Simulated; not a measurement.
The relaxed structure here is a generated cell of ZrS2: the first start was made by a random draw of sites in a space group, and the end was not matched to a known phase here, so it may be hypothetical. Known forms of ZrS2 include space group No. 164.

A relaxed structure of ZrS2. Space group I4/mmm (No. 139). All values below come from PBEsol (plane waves to 420 eV, PAW, scalar-relativistic).

Space group I4/mmm (No. 139); a = 3.3810 Å, b = 3.3810 Å, c = 8.3810 Å, α = 90.00°, β = 90.00°, γ = 90.00°

```json
[
 {"atom": "S", "site": "4e", "symmetry": "4mm", "x": "0.0000", "y": "0.0000", "z": "0.1571"},
 {"atom": "Zr", "site": "2b", "symmetry": "4/mmm", "x": "0.0000", "y": "0.0000", "z": "0.5000"}
]
```
(The calculation used a cell of 3 atoms; values per cell refer to that cell.)

| Property | Value |
|---|---|
| Volume per atom | 15.97 Å³ |
| Band gap | no gap (metallic) |
| Density of states at the Fermi level | about 0.27 states/eV/atom (0.05 eV Fermi–Dirac broadening, 19×19×19 k-mesh) |
| Shortest distances | S–S 2.63 Å; S–Zr 2.73 Å; Zr–Zr 3.38 Å |
| k-mesh | 19×19×19 |

Band energies at high-symmetry points (eV from the Fermi level; labels of this space group; no spin-orbit coupling), from −5 eV up to 1.9 eV:

```tsv
point	energies
Γ	-3.71 -3.71 -1.71 -0.88 -0.88 -0.41
X	-3.44 -2.97 -0.86
P	-3.17 -3.17 -2.01
N	-3.58 -2.25 -1.44 -1.09 1.24 1.45
M	-3.41 -3.33 -3.33 -2.08 -1.16 -0.98 -0.98 0.16
S	-3.93 -3.65 -3.32 -0.66 0.01 1.28 1.46
S0	-3.93 -3.65 -3.32 -0.66 0.01 1.28 1.46
R	-3.32 -3.27 -1.05
```

No spin polarisation in the result.

The run could not lose the symmetry of its start, so the end can be a saddle point.
